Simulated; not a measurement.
Ba₂YHO₃:
Space group Immm (No. 71); a = 4.1668 Å, b = 4.3773 Å, c = 13.7588 Å, α = 90.00°, β = 90.00°, γ = 90.00°

```csv
atom,site,symmetry,x,y,z
Y,2a,mmm,0.0000,0.0000,0.0000
O,2d,mmm,0.0000,0.5000,0.0000
H,2b,mmm,0.5000,0.0000,0.0000
O,4i,mm2,0.0000,0.0000,0.1637
Ba,4i,mm2,0.0000,0.0000,0.3478
```
(The calculation used a cell of 7 atoms; values per cell refer to that cell.)

Relaxed at zero pressure with r²SCAN (plane waves, PAW).

### Question
The volume is raised by 3 % and shape and atoms relax at that volume. What pressure results, and how do the axes share the change?

### Answer
-2.2 GPa; a 1.5 %, b 0.8 %, c 0.7 %; the energy rises by 4 meV/atom.

### Question
The gap sampled on the k-mesh is 3.62 eV before. And after?

### Answer
3.59 eV.

### Question
Give the new structure.

### Answer

Space group Immm (No. 71); a = 4.2286 Å, b = 4.4139 Å, c = 13.8486 Å, α = β = γ = 90.00°

```
atom  site  symmetry       x       y       z
----  ----  --------  ------  ------  ------
Y       2a       mmm  0.0000  0.0000  0.0000
O       2d       mmm  0.0000  0.5000  0.0000
H       2b       mmm  0.5000  0.0000  0.0000
O       4i       mm2  0.0000  0.0000  0.1634
Ba      4i       mm2  0.0000  0.0000  0.3475
```

The phase is kept; no other phase was compared at this pressure.

The start of the workflow was typed in or built on a structure type; neither database checked (COD, Materials Project) lists it. Whether it is the stable phase at ambient conditions was not checked. Symmetry was held in the r²SCAN relaxation; its stability against distortions is not shown here. The run is not spin-polarised. Scalar-relativistic: spin–orbit coupling is off unless named, which matters more the heavier the elements.

Potentials: the earlier of the program's two PAW sets. The files were generated under PBE; for other functionals the program regenerates the frozen cores, and for LDA and PBEsol the local potential too.
